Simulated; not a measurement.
SiGe in space group Pmma (No. 51; Si on 2e, Ge on 2f), DFT-PBEsol with PAW potentials. The conduction-band minimum lies on the S–Y line, 5 % of the way from S, with 2 equivalent valleys. Second derivatives d²E/dk² of the lowest band at one valley (eV·Å²), along Cartesian directions:

| direction | d²E/dk² |
|---|---|
| [100] | 25.43 |
| [010] | 12.36 |
| [001] | 18.29 |
| [110] | 18.84 |
| [101] | 21.66 |
| [011] | 15.28 |

Task: Find the principal effective masses, the density-of-states mass and the conductivity mass.

Result: Off-diagonal terms follow from H_xy = H[110] − (H_xx + H_yy)/2, and m*/mₑ = 7.620 eV·Å² over each eigenvalue: 0.30, 0.42, 0.62. One valley's DOS mass (m₁m₂m₃)^(1/3) = 0.43, conductivity mass 3/(Σ 1/mᵢ) = 0.41 mₑ.

Task: What effective density of states Nc follows at 300 K for parabolic valleys?

Result: Nc = 2.509e19 × 2 × (0.43)^(3/2) ≈ 1.4e19 cm⁻³.

The start of the workflow was typed in or built on a structure type; neither database checked (COD, Materials Project) lists it. Its standing as an ambient phase is unchecked. Symmetry was held in the PBEsol relaxation; of distortions, only those at the zone centre were tested. Scalar-relativistic: spin–orbit coupling is off unless named, which matters more the heavier the elements.

Potentials: the earlier of the program's two PAW sets. The files were generated under PBE; for other functionals the program regenerates the frozen cores, and for LDA and PBEsol the local potential too.

Edges and masses are those of Kohn–Sham bands, whose gap is no quasiparticle gap.
